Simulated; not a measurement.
Given:

LiTl:
```xyz
2
Lattice="3.4995 0.0000 0.0000 0.0000 3.4995 0.0000 0.0000 0.0000 3.4995" Properties=species:S:1:pos:R:3 pbc="T T T"
Li     0.0000     0.0000     0.0000
Tl     1.7498     1.7498     1.7498
```

This is the PBE-relaxed structure.

Q: All from PBE in a plane-wave PAW code, unless another level is named. Estimate the density of states at the Fermi level.

A: 0.37 states/eV per atom (mean over ±0.08 eV).

Q: What about the formation energy from the elements (no fitted shifts)?

A: -0.22 eV/atom.

Space group Pm-3m (CsCl type). The workflow started from a Materials Project entry (that database holds measured and hypothetical structures alike); the Crystallography Open Database files this formula in space group No. 221, but the cells were not matched. Whether it is the stable phase at ambient conditions was not checked. The PBE relaxation kept the symmetry of its start; whether a distortion lowers the energy is not shown. The references are the lowest solids computed at this level, not always the standard phases. Scalar-relativistic: spin–orbit coupling is off unless named, which matters more the heavier the elements.

Potentials: the later of the program's two PAW sets.
